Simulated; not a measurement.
NbAg:
```xyz
2
Lattice="0.0000 2.6906 2.6906 2.6906 0.0000 2.6906 2.6906 2.6906 0.0000" Properties=species:S:1:pos:R:3 pbc="T T T"
Ag     0.0000     0.0000     0.0000
Nb     2.6906     2.6906     2.6906
```

Relaxed with PBEsol. Special points in fractions of this cell's reciprocal vectors: Γ (0.000, 0.000, 0.000); X (0.500, 0.000, 0.500); U (0.625, 0.250, 0.625); K (0.375, 0.375, 0.750); L (0.500, 0.500, 0.500); W (0.500, 0.250, 0.750).

Task: List the band energies nearest the Fermi level at these points for the unnamed program at the PBEsol with spin–orbit coupling level (PAW).

Result: In eV from the Fermi level; about four levels below and three above (degenerate sets whole), none deeper than 8.9 eV; points with the same levels are listed once.

```
k                                below                above
-  -----------------------------------  -------------------
Γ  -5.70 -5.70 -5.70 -5.70 -5.52 -5.52  1.00 1.00 1.00 1.00
X              -3.72 -3.72 -0.55 -0.55  0.44 0.44 1.73 1.73
U              -0.70 -0.70 -0.49 -0.49  0.67 0.67 1.51 1.51
L              -0.91 -0.91 -0.90 -0.90  1.27 1.27 1.33 1.33
W              -0.43 -0.43 -0.41 -0.41  1.76 1.76 3.31 3.31
```

Space group Fm-3m (rock salt). The start of the workflow was typed in or built on a structure type; neither database checked (COD, Materials Project) lists it. Whether it is the stable phase at ambient conditions was not checked. The cell was relaxed with PBEsol under the symmetry of its start. At this level the phase is mechanically unstable. No spin polarisation was allowed. Its formation energy is positive at this level, so the cell may be metastable or incomplete.

Potentials: the earlier of the program's two PAW sets. The files were generated under PBE; for other functionals the program regenerates the frozen cores, and for LDA and PBEsol the local potential too.
